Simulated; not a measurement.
## Property card for K$_{2}$CoI$_{4}$

K$_{2}$CoI$_{4}$:
```
K2CoI4
1.0
    7.81992     0.00000     0.00000
    0.00000     8.12109     0.00000
   -3.01330     0.00000     9.17163
K Co I
4 2 8
Direct
  0.21963   0.75000   0.55217
  0.78037   0.25000   0.44783
  0.26269   0.75000   0.06846
  0.73731   0.25000   0.93154
  0.78056   0.75000   0.70060
  0.21944   0.25000   0.29940
  0.59991   0.75000   0.42529
  0.40009   0.25000   0.57471
  0.00221   0.99995   0.24066
  0.99779   0.00005   0.75934
  0.99779   0.49995   0.75934
  0.00221   0.50005   0.24066
  0.58496   0.75000   0.87372
  0.41504   0.25000   0.12628
```
The run is spin-polarised; directions of the spins, atom by atom: 0 0 0 0 ↑ ↑ 0 0 0 0 0 0 0 0.

Space group P2_1/m (No. 11); conventional cell a = 7.820 Å, b = 8.121 Å, c = 9.654 Å, α = γ = 90.00°, β = 108.19°.

Method: DFT-r²SCAN with PAW potentials. Structure relaxed to zero pressure with the same functional. Other levels are named where they apply.

**Cell and energy**

```yaml
volume_per_atom: 41.60 Å³
density: 3.68 g/cm³
Formation energy from the elements (no fitted shifts): -1.11 eV/atom
```

**Electronic structure**

```yaml
band_gap: 1.78 eV (indirect)
valence_band_maximum: off the standard path, at k = (0.188, 0.000, 0.083) in fractions of the reciprocal vectors
conduction_band_minimum: at A (k = 0.500, 0.000, 0.500 in fractions of the reciprocal vectors)
smallest_direct_gap_on_the_standard_path: 1.83 eV
electron_effective_mass: 2.3, 3.9, 13 mₑ (principal values)
hole_effective_mass: 2.3, 2.6, 6.3 mₑ (principal values)
```

**Magnetism**

```yaml
magnetic_order: ferromagnetic
net_moment: 0.43 μB per atom
```

**Charges**

```yaml
bader_charges: K +0.85 to +0.86, Co +0.81, I -0.64 to -0.62 e
```

The first step of the workflow began from a Materials Project structure, measured or hypothetical; the Crystallography Open Database copy checked does not list it. Its standing as an ambient phase is unchecked. The r²SCAN relaxation kept the symmetry of its start; its stability against distortions is not shown here. Spin order of the final state: ferromagnetic, chosen from 2 collinear starts compared on coarse meshes (ties went to the first, and starts can fall back to one state), not a proven ground state. Other orbital occupations within this spin state were not tried. No Hubbard U is applied. The references are the lowest solids computed at this level, not always the standard phases. Spin–orbit coupling is left out wherever it is not named.

Potentials: the later of the program's two PAW sets.
